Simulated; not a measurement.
Level of theory: DFT PBE, scalar-relativistic, plane waves, PAW. All cells share a 420 eV cutoff and Γ-centred k meshes spaced at most about 0.3 Å⁻¹ (about 0.25 or finer for metals, 2π included). No spin polarisation.

All energies are static (0 K, no zero-point motion).

Task: Which of these relaxed structures of ZnS3 is the lowest in energy?
A.

Space group Im-3m (No. 229). a = 5.108 Å, b = 5.108 Å, c = 5.108 Å, α = 90.00°, β = 90.00°, γ = 90.00°
| atom | site | symmetry | x | y | z |
| --- | --- | --- | --- | --- | --- |
| Zn | 2a | m-3m | 0.0000 | 0.0000 | 0.0000 |
| S | 6b | 4/mm.m | 0.5000 | 0.0000 | 0.0000 |

B.

Space group Pm-3m (No. 221). a = 4.055 Å, b = 4.055 Å, c = 4.055 Å, α = 90.00°, β = 90.00°, γ = 90.00°
```csv
atom,site,symmetry,x,y,z
Zn,1a,m-3m,0.0000,0.0000,0.0000
S,3c,4/mm.m,0.0000,0.5000,0.5000
```

C.

Space group P4/mmm (No. 123). a = 4.528 Å, b = 4.528 Å, c = 3.136 Å, α = 90.00°, β = 90.00°, γ = 90.00°
| atom | site | symmetry | x | y | z |
| --- | --- | --- | --- | --- | --- |
| Zn | 1a | 4/mmm | 0.0000 | 0.0000 | 0.0000 |
| S | 1c | 4/mmm | 0.5000 | 0.5000 | 0.0000 |
| S | 2e | mmm. | 0.0000 | 0.5000 | 0.5000 |

D.

Space group P6/mmm (No. 191). a = 4.887 Å, b = 4.887 Å, c = 3.746 Å, α = 90.00°, β = 90.00°, γ = 120.00°
```csv
atom,site,symmetry,x,y,z
Zn,1b,6/mmm,0.0000,0.0000,0.5000
S,3f,mmm,0.5000,0.0000,0.0000
```

E.

Space group Pm (No. 6). a = 5.731 Å, b = 6.978 Å, c = 6.140 Å, α = 90.00°, β = 114.92°, γ = 90.00°
```csv
atom,site,symmetry,x,y,z
Zn,2c,1,0.8856,0.7536,0.8868
S,1a,m,0.6292,0.0000,0.6139
S,1b,m,0.7823,0.5000,0.0834
S,1a,m,0.9744,0.0000,0.5644
S,1b,m,0.6518,0.5000,0.3477
S,1a,m,0.2069,0.0000,0.9398
S,1b,m,0.9815,0.5000,0.6764
```

Result: E. The next of these, A, lies 151 meV/atom higher. Counting S atoms around Zn (those within 1.25 times the shortest such distance or 1.15 times the sum of covalent radii; a plus sign parts nearer from farther groups; the shortest distance is added where it exceeds 1.18 times the sum of covalent radii): E has Zn 4+1; A has Zn 6; D has Zn 12 from 3.1 Å; C has Zn 8+4 from 2.8 Å; B has Zn 12 from 2.9 Å. E holds S–S units of three or more atoms (shortest 2.05 Å) (bonds between like non-metal atoms; other contacts aren't counted). Origin: A, B, C and D, invented; E, invented, then shaken at random and relaxed again.

No dispersion correction is applied, so the spacing and binding between layers, chains or molecules are poorly described (Pm), and this can change margins and order among such cells. Cells relaxed within their symmetry can be saddle points. Some candidate types were left out of the draw beforehand, so a known form may be missing.
